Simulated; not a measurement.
SrCl$_{2}$:
```yaml
crystal:
  lattice:
    - [0.00000, 3.45398, 3.45398]
    - [3.45398, 0.00000, 3.45398]
    - [3.45398, 3.45398, 0.00000]
  atoms:
    - { symbol: Sr, position: [0.00000, 0.00000, 0.00000] }
    - { symbol: Cl, position: [0.25000, 0.25000, 0.25000] }
    - { symbol: Cl, position: [0.75000, 0.75000, 0.75000] }
```

Relaxed with PBEsol.

**Question.** Decompose the optical modes at the zone centre into irreducible representations, and say which are infrared and Raman allowed.

**Answer.** Point group m-3m: Γ_opt = T1u + T2g. Infrared: T1u. Raman: T2g.

**Question.** Assign frequencies (DFPT, PBEsol in a plane-wave PAW code; without the LO–TO term).

**Answer.** T1u 141, T2g 180 cm⁻¹.

Space group Fm-3m (fluorite). The PBEsol relaxation kept the symmetry of its start; of distortions, only those at the zone centre were tested.

Potentials: the later of the program's two PAW sets.
